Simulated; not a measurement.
In$_{2}$O$_{3}$:
```cif
data_In4O6
_chemical_formula_sum 'In4 O6'
_space_group_name_H-M_alt 'P 1'
_space_group_IT_number 1
_cell_length_a 5.80354
_cell_length_b 5.80354
_cell_length_c 5.80354
_cell_angle_alpha 56.666
_cell_angle_beta 56.666
_cell_angle_gamma 56.666
loop_
_space_group_symop_operation_xyz
  'x, y, z'
loop_
_atom_site_label
_atom_site_type_symbol
_atom_site_fract_x
_atom_site_fract_y
_atom_site_fract_z
_atom_site_occupancy
In1 In 0.14293 0.14293 0.14293 1
In2 In 0.85707 0.85707 0.85707 1
In3 In 0.35707 0.35707 0.35707 1
In4 In 0.64293 0.64293 0.64293 1
O1 O 0.54659 0.25000 0.95341 1
O2 O 0.45341 0.75000 0.04659 1
O3 O 0.95341 0.54659 0.25000 1
O4 O 0.04659 0.45341 0.75000 1
O5 O 0.25000 0.95341 0.54659 1
O6 O 0.75000 0.04659 0.45341 1
```

Relaxed with DFT-r²SCAN with PAW potentials. Indices refer to the conventional cell of R-3c, a = 5.509 Å, b = 5.509 Å, c = 14.563 Å, α = 90.00°, β = 90.00°, γ = 120.00°.

Question: Simulate the powder diffraction pattern (Cu Kα, λ = 1.54184 Å; lines above 1 %) up to 2θ = 90°.

Answer: Simulated powder pattern, Cu Kα, λ = 1.54184 Å (kinematic, ideal powder, no thermal factors, no anomalous dispersion; the 30 strongest lines at most, above 1 %, up to 2θ = 90°):

```tsv
2θ (°)	d (Å)	I/Imax (%)	hkl
22.28	3.991	20	(0 1 -1 2)
30.90	2.894	100	(1 0 -1 4)
32.51	2.754	93	(1 1 -2 0)
37.04	2.427	4.7	(0006)
37.54	2.396	4.6	(1 1 -2 3)
39.76	2.267	2.1	(2 0 -2 2)
45.46	1.995	40	(0 2 -2 4)
50.09	1.821	34	(1 1 -2 6)
52.27	1.750	2.4	(1 2 -3 2)
53.91	1.701	11	(0 1 -1 8)
56.99	1.616	38	(2 1 -3 4)
58.00	1.590	28	(3 0 -3 0)
64.38	1.447	5.2	(2 0 -2 8)
67.21	1.393	11	(1 0 -1 10)
68.08	1.377	11	(2 2 -4 0)
70.84	1.330	5.5	(3 0 -3 6)+(0 3 -3 6)
72.62	1.302	1.5	(3 1 -4 2)
73.99	1.281	7.3	(1 2 -3 8)
76.62	1.244	13	(1 3 -4 4)
76.66	1.243	6.9	(0 2 -2 10)
80.12	1.198	7.7	(2 2 -4 6)
85.72	1.133	4.6	(4 0 -4 4)
85.76	1.133	11	(2 1 -3 10)
87.92	1.111	1.1	(1 1 -2 12)
```

The workflow started from a Materials Project entry (that database holds measured and hypothetical structures alike); the Crystallography Open Database files this formula in space group No. 167, but the cells were not matched. It is not the phase usual at ambient conditions (space group No. 206). The cell was relaxed with r²SCAN under the symmetry of its start; its stability against distortions is not shown here.

Potentials: the earlier of the program's two PAW sets.
